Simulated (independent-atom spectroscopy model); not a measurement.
# X-ray reflectivity of MoSe₂ / NiO / Si

Simulated: specular X-ray reflectivity by Parratt recursion with Névot-Croce roughness and Henke factors; no beam divergence or background; θ is the grazing angle of incidence, not 2θ. Photon energy 17479.3 eV; layers from the top.

| layer | density (g/cm³) | thickness (nm) | roughness of its top (nm) |
| --- | --- | --- | --- |
| MoSe₂ | 6.06 | 2.48 | 0.83 |
| NiO | 5.91 | 50.2 | 0.58 |
| Si | 2.33 | substrate | 0.55 |

```tsv
θ (°)	log₁₀ R
0.06	-0.02
0.07	-0.02
0.08	-0.02
0.09	-0.03
0.1	-0.03
0.11	-0.04
0.12	-0.04
0.13	-0.05
0.14	-0.06
0.15	-0.09
0.16	-0.22
0.17	-0.51
0.18	-1.15
0.19	-0.94
0.2	-1.70
0.21	-1.16
0.22	-1.98
0.23	-1.64
0.24	-1.57
0.25	-2.71
0.26	-1.91
0.27	-1.88
0.28	-3.01
0.29	-2.29
0.3	-2.11
0.31	-2.89
0.32	-2.83
0.33	-2.34
0.34	-2.74
0.35	-3.86
0.36	-2.66
0.37	-2.72
0.38	-3.97
0.39	-3.17
0.4	-2.83
0.41	-3.31
0.42	-4.27
0.43	-3.12
0.44	-3.16
0.45	-4.29
```

The reflectivity stays below one half from 0.17° on. Away from its ends the grid shows 9 minima deeper than 0.02 in log₁₀ R, and log₁₀ R is -4.3 at 0.45°. Above the critical angle this step would barely resolve the fastest fringes.
